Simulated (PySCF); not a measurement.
Data sheet of C6H7F (SMILES C=C1C=C(F)CC1)

| quantity | value | level | conditions |
|---|---|---|---|
| dipole moment | 1.31 D | HF/def2-TZVP, PySCF | [1] |
| dipole moment | 1.08 D | PBE/def2-TZVP, PySCF | [1] |
| highest occupied level | -8.36 eV | HF/def2-TZVP, PySCF | [1] |
| highest occupied level | -5.20 eV | PBE/def2-TZVP, PySCF | [1] |
| mean static polarisability | 70.0 bohr³ | HF/def2-TZVP, PySCF | [1] |
| mean static polarisability | 73.9 bohr³ | PBE/def2-TZVP, PySCF | [1] |
| orbital gap | 11.77 eV | HF/def2-TZVP, PySCF | [1] |
| orbital gap | 3.87 eV | PBE/def2-TZVP, PySCF | [1] |

[1] gas phase, geometry PBE0-D3(BJ)/def2-SVP.

Each value carries the errors of the level beside it; levels differ from row to row.
